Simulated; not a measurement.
LaN:
```yaml
crystal:
  lattice:
    - [0.00000, 2.65254, 2.65254]
    - [2.65254, 0.00000, 2.65254]
    - [2.65254, 2.65254, 0.00000]
  atoms:
    - { symbol: La, position: [0.00000, 0.00000, 0.00000] }
    - { symbol: N, position: [0.50000, 0.50000, 0.50000] }
```

Relaxed with r²SCAN. Special points in fractions of this cell's reciprocal vectors: Γ (0.000, 0.000, 0.000); X (0.500, 0.000, 0.500); U (0.625, 0.250, 0.625); K (0.375, 0.375, 0.750); L (0.500, 0.500, 0.500); W (0.500, 0.250, 0.750).

**Question.** List the band energies nearest the valence-band maximum at these points for the unnamed program at the r²SCAN level (PAW).

**Answer.** In eV from the valence-band maximum; about four levels below and three above (degenerate sets whole), none deeper than 8.9 eV; points with the same levels are listed once.

```json
[
 {"k": "Γ", "below": "-0.48 -0.48 -0.48", "above": "3.05 3.05 3.05"},
 {"k": "X", "below": "-0.19 -0.19 0.00", "above": "0.20 4.11 4.20"},
 {"k": "U", "below": "-1.48 -1.09 -0.30", "above": "1.91 3.93 4.02"},
 {"k": "L", "below": "-3.07 -2.15 -2.15", "above": "3.72 3.99 3.99"},
 {"k": "W", "below": "-1.92 -0.45 -0.45", "above": "2.90 2.90 4.24 4.24"}
]
```

Space group Fm-3m (rock salt). The start of the workflow was typed in or built on a structure type; the Crystallography Open Database files this formula in space group No. 225, but the cells were not matched. Whether it is the stable phase at ambient conditions was not checked. The cell was relaxed with r²SCAN under the symmetry of its start; whether a distortion lowers the energy is not shown. Scalar-relativistic: spin–orbit coupling is off unless named, which matters more the heavier the elements.

Potentials: the earlier of the program's two PAW sets.
